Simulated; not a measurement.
**CoMo and its competing phases**

All numbers below come from DFT PBE, scalar-relativistic, plane waves, PAW. Settings: cutoff 420 eV, Γ-centred meshes spaced at most about 0.3 Å⁻¹, and about 0.25 Å⁻¹ or finer for metals (2π included), Gaussian smearing. Spin is collinear in cells that carry moments; the others ran without spin or lost their moments.

Energies over the elements count from the elements' standard structures at the same level, with no fitted energy shifts.

Temperature and zero-point effects are left out. The magnetic state reached may not be the lowest.

The competitors are the elements and 5 reference phases of this chemical system (from databases or known types: Co2Mo3, Co3Mo, Co7Mo6, CoMo, CoMo3), relaxed at the same level; other known phases may be missing.

The candidate was reached from: random cell.

```cif
data_structure
_symmetry_space_group_name_H-M 'P 1'
_symmetry_Int_Tables_number 1
_cell_length_a 2.6795
_cell_length_b 2.6795
_cell_length_c 8.5233
_cell_angle_alpha 90.000
_cell_angle_beta 90.000
_cell_angle_gamma 120.000
_cell_volume 53.00
loop_
_atom_site_label
_atom_site_type_symbol
_atom_site_fract_x
_atom_site_fract_y
_atom_site_fract_z
_atom_site_occupancy
Co1 Co 0.33333 0.66667 0.75000 1
Co2 Co 0.66667 0.33333 0.25000 1
Mo1 Mo 0.00000 0.00000 0.50000 1
Mo2 Mo 0.00000 0.00000 0.00000 1
```

The lowest competing mixture at this composition:

```json
{"phase": "Mo", "space group": "-", "source": "element", "share of atoms": "0.3333", "ΔE_f (eV/atom)": "0.000"}
{"phase": "Co3Mo", "space group": "P6_3/mmc (No. 194)", "source": "Materials Project", "share of atoms": "0.6667", "ΔE_f (eV/atom)": "-0.061"}
```

Task: What are the hull's energy here, the candidate's formation energy and its margin?

Result: The hull lies at -0.041 eV/atom, the weighted sum of the last column. The candidate has 0.253 eV/atom, which is 0.29 eV/atom above it. The candidate matches no cell in the subsets of the Crystallography Open Database and the Materials Project at hand. The margin is far too high for a likely synthesis.
